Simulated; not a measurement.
**Question.** Each is relaxed and computed with an electronic-structure code at the r²SCAN level (PAW). Which is the only metal?
A. MnO2, Pnma (Mn on 4c, O on 4c, O on 4c)
B. GaGeTe, R-3m (Ga on 6c, Ge on 6c, Te on 6c)
C. AlCuGeSe4, I-4 (Al on 2c, Cu on 2a, Ge on 2b, Se on 8g)
D. Ge2Mo, Pnma (Ge on 4c, Ge on 4c, Mo on 4c)

**Answer.** D, Ge2Mo, Pnma (Ge on 4c, Ge on 4c, Mo on 4c). Ge2Mo: metal; GaGeTe: gap 0.60 eV (direct); AlCuGeSe4: gap 1.34 eV (indirect); MnO2: gap 1.42 eV. Spin orders computed, not proven ground states: MnO2, Pnma (Mn on 4c, O on 4c, O on 4c) antiferromagnetic. Not the usual ambient phase: MnO2, Pnma (Mn on 4c, O on 4c, O on 4c). Standing as an ambient phase not checked: Ge2Mo, Pnma (Ge on 4c, Ge on 4c, Mo on 4c); GaGeTe, R-3m (Ga on 6c, Ge on 6c, Te on 6c); AlCuGeSe4, I-4 (Al on 2c, Cu on 2a, Ge on 2b, Se on 8g). Weakly bound layers, chains or molecules computed without a dispersion correction, so cells and soft constants are ill determined: GaGeTe, R-3m (Ga on 6c, Ge on 6c, Te on 6c). All cells were relaxed under the symmetry of their starts (and spin orders); stability against distortions was not tested throughout. Rows with no word on spin ran without spin polarisation. No Hubbard U is applied. Scalar-relativistic: spin–orbit coupling is off unless named, which matters more the heavier the elements.

Potentials: the later of the program's two PAW sets.
